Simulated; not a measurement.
The relaxed structure here is a generated cell of W2C: the first start was made by placing the elements on the sites of a structure type, and the end was not matched to a known phase here, so it may be hypothetical.

A relaxed structure of W2C. Space group I4₁/amd (No. 141), AFLOW prototype A2B_tI24_141_2e_e (as in HfGa2). Calculation: PBEsol (plane waves to 420 eV, PAW, scalar-relativistic).

```cif
data_C8W16
_chemical_formula_sum 'W16 C8'
_space_group_name_H-M_alt 'I41/amd :1'
_space_group_IT_number 141
_space_group_name_Hall 'I 4bw 2bw -1bw'
_cell_length_a 3.48117
_cell_length_b 3.48117
_cell_length_c 25.80574
_cell_angle_alpha 90.000
_cell_angle_beta 90.000
_cell_angle_gamma 90.000
loop_
_atom_site_label
_atom_site_type_symbol
_atom_site_symmetry_multiplicity
_atom_site_Wyckoff_symbol
_atom_site_fract_x
_atom_site_fract_y
_atom_site_fract_z
_atom_site_occupancy
W1 W 8 e 0.00000 0.00000 0.24860 1
W2 W 8 e 0.00000 0.00000 0.41805 1
C1 C 8 e 0.00000 0.00000 0.06151 1
```
(The calculation used a cell of 12 atoms; values per cell refer to that cell.)

- Volume per atom = 13.03 Å³
- Band gap = zero (metallic)
- Density of states at the Fermi level = about 0.40 states/eV/atom (0.05 eV Fermi–Dirac broadening, 15×15×15 k-mesh)
- Shortest distances = C–W 2.33 Å; W–W 2.46 Å; C–C 3.17 Å
- k-mesh = 15×15×15

Band energies at high-symmetry points (eV from the Fermi level; labels of this space group; no spin-orbit coupling), from −5 eV up to 1.5 eV:

```
point                                                                                                                                                                     energies
-----  ---------------------------------------------------------------------------------------------------------------------------------------------------------------------------
Γ                         -4.28 -4.18 -4.13 -3.00 -3.00 -2.87 -2.82 -2.82 -2.50 -2.50 -2.32 -1.51 -1.51 -1.31 -1.18 -1.18 -1.01 -0.23 0.09 0.29 0.59 0.64 0.64 0.95 1.00 1.00 1.00
X      -4.72 -4.72 -4.09 -4.09 -4.09 -4.09 -3.89 -3.89 -3.85 -3.85 -3.72 -3.72 -3.23 -3.23 -1.90 -1.90 -0.78 -0.78 -0.58 -0.58 -0.06 -0.06 0.70 0.70 1.07 1.07 1.33 1.33 1.43 1.43
P      -4.72 -4.72 -4.09 -4.09 -4.09 -4.09 -3.87 -3.87 -3.87 -3.87 -3.72 -3.72 -3.23 -3.23 -1.89 -1.89 -0.83 -0.83 -0.50 -0.50 -0.10 -0.10 0.70 0.70 1.14 1.14 1.27 1.27 1.43 1.43
N                  -4.74 -4.65 -4.45 -4.34 -3.88 -3.87 -3.63 -3.51 -3.12 -3.05 -2.23 -2.13 -1.87 -0.80 -0.71 -0.43 -0.31 -0.29 -0.14 -0.13 0.16 0.35 0.42 0.60 0.83 1.03 1.18 1.37
M                                    -4.09 -4.09 -3.60 -3.60 -3.18 -3.18 -2.72 -2.72 -2.60 -2.60 -1.75 -1.75 -1.63 -1.63 -0.84 -0.84 -0.49 -0.49 -0.12 -0.12 -0.10 -0.10 0.80 0.80
S             -4.78 -4.65 -4.45 -4.31 -4.02 -3.67 -3.64 -3.60 -3.10 -3.02 -2.23 -2.13 -1.89 -0.82 -0.58 -0.58 -0.40 -0.22 -0.14 -0.11 0.20 0.33 0.43 0.69 0.91 1.05 1.05 1.38 1.50
S0            -4.78 -4.65 -4.45 -4.31 -4.02 -3.67 -3.64 -3.60 -3.10 -3.02 -2.23 -2.13 -1.89 -0.82 -0.58 -0.58 -0.40 -0.22 -0.14 -0.11 0.20 0.33 0.43 0.69 0.91 1.05 1.05 1.38 1.50
R      -4.72 -4.72 -4.10 -4.10 -4.09 -4.09 -3.89 -3.89 -3.85 -3.85 -3.72 -3.72 -3.23 -3.23 -1.90 -1.90 -0.78 -0.78 -0.60 -0.60 -0.06 -0.06 0.70 0.70 1.08 1.08 1.31 1.31 1.45 1.45
```

No spin polarisation in the result.

The run could not lose the symmetry of its start: the end is stationary, and may be a saddle point rather than a minimum.
